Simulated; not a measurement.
Q: Volume from PBE minus that from PBEsol (% of the latter), each on its own relaxed cell (plane waves, PAW; no spin–orbit coupling, no Hubbard U), over 13 phases of the class «sulfides, selenides and tellurides»: what sign and size do you expect?

A: Mean 4.5 %, median 5.0 %, mean absolute 4.5 %; eight in ten lie between 2.8 and 6.0 %, and 100 % are above zero.

Some cases that may be named, with their rank among the 13 from the lowest: BeS, wurtzite 2.4 % (rank 1); MgS, rock salt 2.8 % (rank 2); ZnS, NiAs type 5.1 % (rank 8); TePd, Cmcm (Te on 4c, Pd on 4c) 5.3 % (rank 9).

The phases are those computed here, some of them hypothetical and not the lowest in energy of their formula, not a balanced benchmark, and neither functional is the truth. Pairs that end in unlike spin orders or unlike minima (c/a over 6 % apart, 30 % for weakly bound crystals), magnets with 4f shells, solids of gases and phases set aside for tests are left out.

Typed or built starts, not in the databases checked: BeS, wurtzite; ZnS, NiAs type; TePd, Cmcm (Te on 4c, Pd on 4c). Not the usual ambient phase: BeS, wurtzite (usually zinc blende); ZnS, NiAs type; TePd, Cmcm (usually NiAs type). All cells were relaxed under the symmetry of their starts (and spin orders); stability against distortions was not tested throughout. Named crystals with no word on spin ran without spin polarisation. Scalar-relativistic: spin–orbit coupling is off unless named, which matters more the heavier the elements.

Potentials: the earlier of the program's two PAW sets. The files were generated under PBE; for other functionals the program regenerates the frozen cores, and for LDA and PBEsol the local potential too.

The program is a plane-wave DFT code.
